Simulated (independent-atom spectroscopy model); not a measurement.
Model calculation of the refractive index n = 1 − δ + i β from Henke atomic scattering factors, independent atoms; the tables cover 30 eV to 30 keV.

The intended calculation: Li₅Cr₃P₄O₁₆, density 3.042 g/cm³, photon energy 2293.2 eV.

Q: This was typed. What does the program do?

```yaml
formula: Li5Cr3P4O16
density: 0.3042   # g/cm3
photon_energy: 2293.2   # eV
```

A: It runs and returns δ = 1.136e-05, β = 1.239e-06. The density was typed ten times too small, and δ and β scale with it. The sound input gives δ = 1.136e-04 and β = 1.239e-05.
